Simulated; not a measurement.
Input:

Input:
```yaml
crystal:
  lattice:
    - [3.5291977922, 0.0, 0.0]
    - [0.0, 3.5291977922, 0.0]
    - [0.0, 0.0, 3.5291977922]
  atoms:
    - { symbol: Ga, position: [0.0, 0.0, 0.0] }
    - { symbol: Ni, position: [0.5, 0.0, 0.5] }
    - { symbol: Ni, position: [0.0, 0.5, 0.5] }
    - { symbol: Ni, position: [0.5, 0.5, 0.0] }
kpoints:
  mp_grid: { grid: [12, 12, 12] }
  band_path:
    path:
      - [[0.0, 0.0, 0.0], [0.0, 0.5, 0.0], [0.5, 0.5, 0.0], [0.0, 0.0, 0.0], [0.5, 0.5, 0.5], [0.0, 0.5, 0.0]]  # Γ-X-M-Γ-R-X
      - [[0.5, 0.5, 0.5], [0.5, 0.5, 0.0]]  # R-M
    npoints: 18
basis: { xc_grid: 2 }
hamiltonian:
  xc: pbesol
  pseudopotentials: { kind: paw }
magnetization: { spin_polarized: true }
scf:
  n_extra_bands: 8
  convergence: { dr2_threshold: 0.0000000001 }
  occupations: { method: gaussian, width: 0.1 }
checkpoint: { write: metal.run }
output:
  forces: true
  stress: true
  eigenvalues: true
  cutoff_correction: 700 eV
  dos:
    e_range: [-15.0, 12.0]
    de: 0.05
    nscf_kmesh: { grid: [18, 18, 18] }
    projected: { site_lists: { cell: [Ga, Ni] } }
```

Output (shortened):

```
Pseudopotential: Ga, paw, valence charge 13
Pseudopotential: Ni, paw, valence charge 18
Functional definition: PBEsol
Crystal: 4 atoms, lattice volume = 43.957 Å³
Basis set: ecut = 420 eV, 847 PW (Γ), exchange–correlation on 48×48×48 points (8 copies of the dense FFT grid, shifted against one another)
Bands: 42, of which v1, the nominal top of the filled ones, is band 34 counted from 1 (33 counted from 0)
Symmetry: 48 space group operations
Space group: Pm-3m (ITA 221), of the structure as read, at distance tolerance 3.5e-5 Å
k-points: 84 of 1728
iter 1 solved again at ethr=2.39e-3 eV; its pass at ethr=3.10e-3 eV (dr2=1.60e0 eV) is discarded
SCF iter   1: F=—  HF=-21153.990612 eV  |F-HF|=—  |Δ(HF+E_count)|=         —  Δρ=4.16e-2 (↑3.88e-2 ↓4.16e-2)  dr2=1.61e0  dr2_m=1.14e-2  M=0.635 μB ∫|m|=0.745 μB  β_m=0.30  ethr=2.39e-3  ⟨swp⟩=1.7  Hψ=31660  notcnv=0
Mixer restart at iter 1: flushing history
preconditioner: auto → Kerker (q_TF=auto, 2.927 Å⁻¹)
spin=Collinear: Kerker preconditioning applied to the charge; magnetization (m = ρ↑ − ρ↓) channel mixes plain (no charge-response kernel on spin).
SCF iter   2: F=—  HF=-21155.259417 eV  |F-HF|=—  |Δ(HF+E_count)|=    1.27e0  Δρ=2.59e-2 (↑2.59e-2 ↓2.02e-2)  dr2=7.24e-1  dr2_m=4.96e-2  M=0.861 μB ∫|m|=0.978 μB  β_m=0.31  ethr=2.39e-3  ⟨swp⟩=2.0  Hψ=10387  notcnv=0
SCF iter   3: F=—  HF=-21156.893798 eV  |F-HF|=—  |Δ(HF+E_count)|=    1.63e0  Δρ=2.28e-2 (↑2.28e-2 ↓1.56e-2)  dr2=6.13e-1  dr2_m=2.96e-2  M=0.863 μB ∫|m|=0.988 μB  β_m=0.40  ethr=1.08e-3  ⟨swp⟩=2.0  Hψ=9323  notcnv=0  defer=433
SCF iter   4: F=—  HF=-21158.765859 eV  |F-HF|=—  |Δ(HF+E_count)|=    1.87e0  Δρ=1.60e-2 (↑1.60e-2 ↓1.35e-2)  dr2=4.56e-1  dr2_m=2.59e-3  M=0.804 μB ∫|m|=0.942 μB  β_m=0.43  ethr=9.15e-4  ⟨swp⟩=2.9  Hψ=10347  notcnv=0  defer=433
SCF iter   5: F=—  HF=-21159.334474 eV  |F-HF|=—  |Δ(HF+E_count)|=   5.69e-1  Δρ=5.72e-3 (↑4.58e-3 ↓5.72e-3)  dr2=5.87e-2  dr2_m=1.01e-3  M=0.776 μB ∫|m|=0.918 μB  β_m=0.55  ethr=6.80e-4  ⟨swp⟩=2.8  Hψ=11656  notcnv=0  defer=432
SCF iter   6: F=—  HF=-21159.382950 eV  |F-HF|=—  |Δ(HF+E_count)|=   4.85e-2  Δρ=4.95e-3 (↑4.95e-3 ↓4.54e-3)  dr2=1.70e-2  dr2_m=5.52e-5  M=0.750 μB ∫|m|=0.895 μB  β_m=0.77  ethr=8.76e-5  ⟨swp⟩=2.0  Hψ=11895  notcnv=0  defer=435
SCF iter   7: F=—  HF=-21159.398299 eV  |F-HF|=—  |Δ(HF+E_count)|=   1.53e-2  Δρ=2.51e-3 (↑2.51e-3 ↓1.36e-3)  dr2=3.60e-3  dr2_m=1.56e-4  M=0.766 μB ∫|m|=0.914 μB  β_m=0.79  ethr=2.54e-5  ⟨swp⟩=2.0  Hψ=11462  notcnv=0  defer=433
SCF iter   8: F=—  HF=-21159.401456 eV  |F-HF|=—  |Δ(HF+E_count)|=   3.16e-3  Δρ=8.02e-4 (↑8.02e-4 ↓3.20e-4)  dr2=3.50e-4  dr2_m=3.00e-5  M=0.769 μB ∫|m|=0.918 μB  β_m=0.84  ethr=5.38e-6  ⟨swp⟩=2.0  Hψ=10697  notcnv=0  defer=434
SCF iter  16: F=-21159.401526 eV  HF=-21159.401526 eV  |F-HF|=0.00e0  |Δ(HF+E_count)|=  3.64e-12  Δρ=7.21e-8 (↑4.96e-8 ↓7.21e-8)  dr2=4.39e-12  dr2_m=5.75e-14  M=0.769 μB ∫|m|=0.918 μB  ethr=1.00e-12  ⟨swp⟩=8.0  Hψ=28404  notcnv=0
SCF 1 converged in 16 iterations: F = -21159.401526 eV  dr2 = 4.39e-12
NSCF: frozen V_eff on 110 k-points
NSCF: frozen V_eff on 220 k-points
SCF converged after 16 iterations
Magnetization: 0.7686 μB (33.8843 up, 33.1157 down)
Absolute magnetization: 0.9183 μB (∫|ρ↑−ρ↓|, with the PAW one-centre terms)
Spin contamination: 0.0085 ħ² per cell (⟨S²⟩ above its minimum at these occupations)
Per-site moments (μB) at R_I (Å): [(-0.012854020471243705, 1.0294018725429501), (0.2785102370520216, 1.0294018725429501), (0.27851023705202205, 1.0294018725429501), (0.27851023705202155, 1.0294018725429501)]
Free energy (F): -21159.401526 eV
Harris-Foulkes:  -21159.401526 eV  (|F-HF|=0.00e0)
Internal energy: -21159.384810 eV  (E = F + TS)
E sigma→0 (E₀):  -21159.393168 eV
Entropy (-TS):   -0.016716 eV (-4.179 meV/atom)
Estimated correction to a cutoff of 700 eV: -0.008442 eV
Fermi energy:    17.721037 eV
--- Per-component energies (eV) ---
  E_band       = -792.444229
  E_kinetic    = 971.849718
  E_local      = -11926.487868  (includes V_loc(G=0)·N_el)
  E_nonlocal   = 2339.058153
  E_hartree    = 5100.794624
  E_xc         = -324.963414
  E_vxc        = -390.104083  (∫ρ·V_xc dr)
  E_paw        = -6737.928406  (= ΣΔE_a)
  E_vpaw       = -1988.350321  (= ΣTr[D̂ρ^β])
  E_aug_tail   = 0.001170  (compensation charges beyond the density's cutoff)
  E_ewald      = -10583.163631
  E_core_change = 1.454844  (= ΣΔE_core)
  E_smearing   = -0.016716  (= −TS)
  E_closure    =  0.000000  (closes the sum)
  Σ components = -21159.401526   (vs F -21159.401526, Δ=0.00e0)
  [band-id]    e_kinetic+e_local+e_nonlocal+2·e_hartree+e_vxc+e_vpaw+e_augmentation_tail = -792.443983   (vs E_band -792.444229, Δ=2.46e-4)
--- Forces (eV/Å), atoms counted from 1 ---
  atom   1  Ga     0.00000000     0.00000000     0.00000000
  atom   2  Ni     0.00000000     0.00000000     0.00000000
  atom   3  Ni     0.00000000     0.00000000     0.00000000
  atom   4  Ni     0.00000000     0.00000000     0.00000000
  max |Σ_I F_I| component: 0.0 eV/Å
--- Stress (GPa, compression-positive) ---
        0.023915       0.000000       0.000000
        0.000000       0.023915       0.000000
        0.000000       0.000000       0.023915
  P = ⅓ Tr σ = 0.0239 GPa (0.239 kbar)
--- Band table (eV; the first three rows and the last of 168) ---
  k-point 0 ↑: bands = ["-85.1309", "-85.0977", "-85.0977", "-45.7326", "-45.7326", "-45.7326", "-45.6527", "-45.6527", "-45.6527", "-45.5821", "-45.5821", "-45.5821", "3.2496", "3.2496", "3.3201", "3.3201", "3.3201", "6.7603", "13.0725", "14.2667", …
  k-point 1 ↑: bands = ["-85.1304", "-85.0982", "-85.0977", "-45.7312", "-45.7312", "-45.7303", "-45.6530", "-45.6530", "-45.6528", "-45.5847", "-45.5832", "-45.5832", "3.2514", "3.2563", "3.3204", "3.3204", "3.3207", "6.8461", "13.0975", "14.1873", …
  k-point 2 ↑: bands = ["-85.1289", "-85.0997", "-85.0977", "-45.7270", "-45.7270", "-45.7235", "-45.6542", "-45.6542", "-45.6530", "-45.5921", "-45.5862", "-45.5862", "3.2564", "3.2745", "3.3213", "3.3213", "3.3223", "7.1020", "13.1229", "13.9445", …
  k-point 83 ↓: bands = ["-84.7625", "-84.7625", "-84.7625", "-45.4146", "-45.4146", "-45.4146", "-45.3850", "-45.2870", "-45.2870", "-45.2870", "-45.1962", "-45.1962", "3.2551", "3.2551", "3.2551", "3.4010", "3.4010", "10.9360", "14.0326", "14.0326", …
```

Cost: very roughly 40 core-seconds on shared cores.

The workflow started from a Materials Project entry. The cell is Ni₃Ga, a known ordered intermetallic with the L1₂ (Cu₃Au-type) structure. Symmetry was held in the PBEsol relaxation; its stability against distortions is not shown here. The run started spin-polarised, from site moments left out of the input above. Spin order of the final state: ferromagnetic, the only order run, not a proven ground state; real Ni₃Ga is a strongly exchange-enhanced paramagnet, which semilocal functionals make ferromagnetic. Spin–orbit coupling is left out wherever it is not named.

Potentials: the later of the program's two PAW sets.

The program is a plane-wave DFT code.
